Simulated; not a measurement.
CoPdO₂:
```xyz
4
Lattice="1.4150 0.8169 5.8720 -1.4150 0.8169 5.8720 0.0000 -1.6339 5.8720" Properties=species:S:1:pos:R:3 pbc="T T T"
Co     0.0000     0.0000     8.8080
Pd     0.0000     0.0000     0.0000
O      0.0000     0.0000    15.6308
O      0.0000     0.0000     1.9853
```

Relaxed with HSE06. Special points in fractions of this cell's reciprocal vectors: Γ (0.000, 0.000, 0.000); T (0.500, 0.500, 0.500); H2 (0.820, 0.180, 0.500); H0 (0.500, -0.180, 0.180); L (0.500, 0.000, 0.000); S0 (0.340, -0.340, 0.000); S2 (0.660, 0.000, 0.340); F (0.500, 0.000, 0.500).

Q: List the band energies nearest the Fermi level at these points for HSE06 in a plane-wave PAW code.

A: In eV from the Fermi level; about four levels below and three above (degenerate sets whole), none deeper than 8.9 eV; … stands for higher levels left out; points with the same levels are listed once.

```tsv
k	below	above
Γ	-3.52 -3.52 -3.08 -2.53 -2.53	3.35 3.35 …
T	-3.61 -3.61 -2.55 -1.64 -1.64	3.10 3.10 …
H2	-3.44 -3.11 -2.76 -2.66	1.17 2.72 3.04
L	-3.19 -3.03 -2.36 -1.11	1.56 2.69 3.05
S0	-3.41 -3.07 -2.86 -2.62	1.16 2.74 3.00
F	-3.50 -2.85 -2.80 -1.11	1.14 3.24 3.33
```

Space group R-3m. The HSE06 relaxation kept the symmetry of its start. The workflow began spin-polarised and lost its moments. The hybrid run found no gap, on a 10×10×10 k-mesh. Spin–orbit coupling is left out wherever it is not named.

Potentials: the earlier of the program's two PAW sets. The files were generated under PBE; for other functionals the program regenerates the frozen cores, and for LDA and PBEsol the local potential too.
